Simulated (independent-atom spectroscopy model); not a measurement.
Nb₃B₄: X-ray fluorescence

Material: Nb₃B₄, density 6.959 g/cm³ (from a cell in the Crystallography Open Database). Simulated primary fluorescence of a thick homogeneous sample (Sherman equation, xraylib cascade cross sections); no secondary enhancement or detector response. Only a fixed set of main lines is modelled (Kα, Kβ; from Sc Lℓ, Lη, Lα, Lβ1-4,6,15, Lγ1-3; from Gd Mα and Mβ, which are rough), and Siegbahn partners within 80 eV are merged at their weighted mean. Lines under 1 keV or 0.3 % are left out.

Conditions: 20.216 keV photons, incidence 45°, take-off 45° from the surface.

| energy (keV) | assignment | relative intensity | depth (μm) |
| --- | --- | --- | --- |
| 2.166 | Nb Lα1,2 | 0.73 | 1.4 |
| 2.257 | Nb Lβ1 | 0.33 | 1.6 |
| 16.521 | Nb Kα2 | 52.2 | 12 |
| 16.615 | Nb Kα1 | 100.0 | 12 |
| 18.617 | Nb Kβ1,3 | 26.8 | 13 |
| 18.952 | Nb Kβ2 | 4.0 | 13 |

The depth is the 1/e sampling depth of each line in this geometry.

No peak is listed for B: its lines are not excited, lie outside the range or fall under the cut.
